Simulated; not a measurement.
# From Cs2AgSbCl6 to Cs$_{2}$AgPCl$_{6}$

```
Cs Sb Ag Cl
1.0
     0.00000    5.39440    5.39440
     5.39440    0.00000    5.39440
     5.39440    5.39440    0.00000
Cs Sb Ag Cl
2 1 1 6
Direct
  0.25000 0.25000 0.25000
  0.75000 0.75000 0.75000
  0.00000 0.00000 0.00000
  0.50000 0.50000 0.50000
  0.75373 0.24627 0.24627
  0.24627 0.75373 0.24627
  0.24627 0.75373 0.75373
  0.75373 0.24627 0.75373
  0.24627 0.24627 0.75373
  0.75373 0.75373 0.24627
```

All energies were calculated with an electronic-structure code (PBE; 420 eV; 4×4×4 Γ-centred mesh; fermi-dirac occupations of width 0.100 eV). Spin: none. Single points at fixed atoms.

Now every Sb is replaced by P on the same fractional sites, and the cell goes from 31.39 to 29.51 Å³ an atom (a = 7.473 Å, b = 7.473 Å, c = 7.473 Å, α = 60.00°, β = 60.00°, γ = 60.00°; 4×4×4 Γ-centred mesh, fermi-dirac occupations of width 0.100 eV).

Question: How do gap, charges, pressure and binding respond?

Answer: The runs give:

```
                  quantity  Cs2AgSbCl6  Cs$_{2}$AgPCl$_{6}$
      gap on the mesh (eV)        1.37                 0.78
            pressure (GPa)         0.5                 -1.7
formation energy (eV/atom)      -1.336               -1.127
```

Mean Bader charges in e: Sb +1.59 becomes P +0.97; Cs +0.88 → +0.88, Ag +0.61 → +0.65, Cl -0.66 → -0.56. P is more electronegative than Sb (Pauling 2.19 against 2.05), in the same group; its site ends 0.62 e more negative, as electronegativity suggests, and the Cl atoms together take up most of the change. The gap on the mesh goes from 1.37 to 0.78 eV. At these unrelaxed cells the formation energy of Cs2AgSbCl6 is the lower, by 0.21 eV an atom.

Origins: Cs2AgSbCl6, a database entry at a slightly scaled volume; Cs2AgPCl6, a known structure type with other elements put in, at an estimated volume. An invented cell need not be a known compound.

Caveats: atoms and cells are not relaxed; no spin-orbit coupling, which can shift gaps by tenths of an eV; pressure is positive in compression; a dash marks a value that doesn't apply or isn't given.

Timing: of two timed runs behind this (inputs of 10 atoms), the shorter took 72 s of wall time and the longer 93 s, on one thread (processor not recorded). The program was a development build.
